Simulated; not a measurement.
## Property card for two-dimensional Bi

Bi:
```yaml
crystal:
  lattice:
    - [3.13087, 0.00000, 0.00000]
    - [0.00000, 3.13087, 0.00000]
    - [0.00000, 0.00000, 26.00000]
  atoms:
    - { symbol: Bi, position: [0.00000, 0.00000, 0.50000] }
```
Free-standing layer in the xy plane with vacuum along z and no interaction between images.

Method: PBE in a plane-wave PAW code. Lattice and atoms are relaxed at this level; other levels are named.

**Structure**

```json
{
 "In-plane lattice": "a = 3.131 Å",
 "distance_between_the_outermost_nuclei": "0.00 Å"
}
```

**Electronic structure**

```json
{
 "electronic_character": "metallic",
 "work_function": "4.58 eV",
 "Gap with spin–orbit coupling": "none"
}
```

Space group P4/mmm (flat square-type). The layer was typed in or built on a layer type; whether it exists free-standing was not checked. It is flat by the symmetry kept. The cell was relaxed with PBE under the symmetry of its start; its stability against distortions is not shown here. Spin–orbit coupling is left out wherever it is not named.

Potentials: the later of the program's two PAW sets.
